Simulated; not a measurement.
## Which starts lead to the lowest Cu2S3 cell?

These are results of DFT PBE, scalar-relativistic, plane waves, PAW, not measurements. The screen uses 420 eV, coarse Γ-centred meshes (up to 0.6 Å⁻¹ on the start cell), Gaussian smearing of 0.15 eV, tolerances of 0.08 eV/Å and 0.8 GPa and 16 steps at most, with the symmetry of each start kept. Magnetic atoms start with parallel moments. Energies are free energies per atom, good to about 0.1 eV/atom between metallic cells, end volumes are rough, and groups of ends are read at 0.1 Å.

The candidates are structure types from databases with the species swapped and random cells on Wyckoff sites, with guessed sizes. Not shown: 5 further candidates, unfinished, in doubt or set aside.

```csv
#,made from,sites,V start (Å³/atom)
1,random sites (P4_2/nmc),"Cu 4d; S 4d, 2b",19.4
2,random sites (P4/mmm),"Cu 1c, 1b; S 2h, 1a",18.9
3,random sites (P-4m2),"Cu 1a, 1c; S 2g, 1d",23.4
4,random sites (P6_3/mmc),"Cu 2a, 2b; S 6h",23.7
5,Ni3S2 cell (R32),Cu 6c; S 9e,16.3
6,Zn3As2 cell (Pn-3m),Cu 4b; S 6d,20.6
7,In2Se3 cell (C2/m),"Cu 4i; S 2c, 4i",19.2
8,Li3Ga2 cell (R-3m),"Cu 6c; S 6c, 3a",20.8
9,random sites (I4/mmm),"Cu 4e; S 2b, 4d",21.8
10,random sites (P6/mmm),Cu 2c; S 3g,21.2
11,random sites (P6/mmm),Cu 2e; S 3g,22.8
12,random sites (F-43m),Cu 16e; S 24f,22.2
13,Hf3Si2 cell (P4/mbm),"Cu 4g; S 4h, 2a",19.3
14,Sn3Pt2 cell (P6_3/mmc),"Cu 4f; S 4f, 2b",17.9
15,In3Ni2 cell (P-3m1),"Cu 2d; S 1a, 2d",17.6
16,random sites (P-6m2),"Cu 1e, 1f; S 3k",21.2
17,random sites (Im-3m),"Cu 6b, 2a; S 12d",18.6
18,random sites (Immm),"Cu 2d, 2c; S 4i, 2b",19.4
19,random sites (P4/mmm),"Cu 1b, 1c; S 2g, 1d",23.6
20,random sites (P4mm),"Cu 2c; S 1a, 1a, 1b",22.2
```

**Question.** Which candidates end lowest after the short relaxation, and how do the others rank?

**Answer.** The lowest end, though stopped early, has space group R-3m (No. 166) and 16.2 Å³/atom; only candidate 8 reaches it. The lowest start before relaxing, candidate 6, ends close behind. 1 other end lies within 0.1 eV/atom of it, so the top isn't resolved yet.

```tsv
#	E start (eV/atom)	E end (eV/atom)	end group	V end (Å³/atom)	finished	same end as
8	1.14	0.00	R-3m	16.2	stopped early	-
6	0.17	0.06	Pn-3m	17.4	yes	-
7	0.19	0.11	P-3m1	17.0	yes	-
5	0.38	0.15	R32	17.3	yes	-
14	0.39	0.15	P6_3/mmc	17.3	yes	-
20	0.93	0.17	P4mm	20.3	yes	-
13	0.84	0.20	P4/mbm	14.6	yes	-
15	0.52	0.20	P-3m1	15.4	stopped early	-
19	0.94	0.26	P4/mmm	19.1	yes	-
2	0.94	0.26	P4/mmm	18.2	yes	19
9	1.12	0.28	I4/mmm	23.1	stopped early	-
3	0.99	0.29	P-4m2	18.6	yes	-
10	0.38	0.32	P6/mmm	21.4	yes	-
12	0.42	0.33	F-43m	21.6	yes	-
1	0.98	0.33	P4_2/nmc	19.5	yes	-
18	1.40	0.44	Immm	18.4	stopped early	-
17	3.01	0.96	Im-3m	33.2	yes	-
4	1.05	1.01	P6_3/mmc	24.8	yes	-
16	1.49	1.03	P-6m2	24.0	yes	-
11	1.17	1.05	P6/mmm	21.2	yes	-
```

Energies count from the lowest end; groups are read at 0.1 Å. Cells stopped early, at the step cap or the time limit, are upper bounds. Ends are matched loosely, so a merged end can be a slightly distorted copy, and ends listed apart can be strained forms of one structure.

No dispersion correction is applied, so the spacing and binding between layers, chains or molecules are poorly described (P-3m1, P6_3/mmc), and this can change margins and order among such cells. No Hubbard U is applied to the 3d shell of Cu. The starting moments died out in the four lowest ends; another start or a finer mesh might hold them. The runs shown took about 30 CPU minutes on Arm Neoverse V1, a shared host. Some types were kept out of the candidates beforehand, so the set may lack a known form.
